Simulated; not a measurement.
Input:

ZrO$_{2}$:
```cif
data_O8Zr4
_chemical_formula_sum 'Zr4 O8'
_space_group_name_H-M_alt 'P 1'
_space_group_IT_number 1
_cell_length_a 5.57672
_cell_length_b 3.34961
_cell_length_c 6.49821
_cell_angle_alpha 90.000
_cell_angle_beta 90.000
_cell_angle_gamma 90.000
loop_
_space_group_symop_operation_xyz
  'x, y, z'
loop_
_atom_site_label
_atom_site_type_symbol
_atom_site_fract_x
_atom_site_fract_y
_atom_site_fract_z
_atom_site_occupancy
Zr1 Zr 0.75216 0.25000 0.10854 1
Zr2 Zr 0.24784 0.75000 0.89146 1
Zr3 Zr 0.74784 0.75000 0.60854 1
Zr4 Zr 0.25216 0.25000 0.39146 1
O1 O 0.97672 0.75000 0.33992 1
O2 O 0.02328 0.25000 0.66008 1
O3 O 0.52328 0.25000 0.83992 1
O4 O 0.47672 0.75000 0.16008 1
O5 O 0.86057 0.75000 0.92418 1
O6 O 0.13943 0.25000 0.07582 1
O7 O 0.63943 0.25000 0.42418 1
O8 O 0.36057 0.75000 0.57582 1
```

This is the r²SCAN-relaxed structure.

Problem. All from the unnamed program at the r²SCAN level (PAW), unless another level is named. Give the band gap.

Solution. 3.45 eV (direct).

Problem. Next, the electron effective mass?

Solution. 0.73, 0.91, 12 mₑ (principal values).

Problem. Predict the hole effective mass.

Solution. 0.58, 1.3, 3.1 mₑ (principal values).

Problem. Give the gap with spin–orbit coupling.

Solution. 3.43 eV.

Problem. Give the valence-band maximum.

Solution. at Γ.

Space group Pnma. The first step of the workflow began from a Materials Project structure, measured or hypothetical; the Crystallography Open Database copy checked does not list it. It is not the phase usual at ambient conditions (space group No. 14). The r²SCAN relaxation kept the symmetry of its start; whether a distortion lowers the energy is not shown. No spin polarisation was allowed. Scalar-relativistic: spin–orbit coupling is off unless named, which matters more the heavier the elements.

Potentials: the later of the program's two PAW sets.
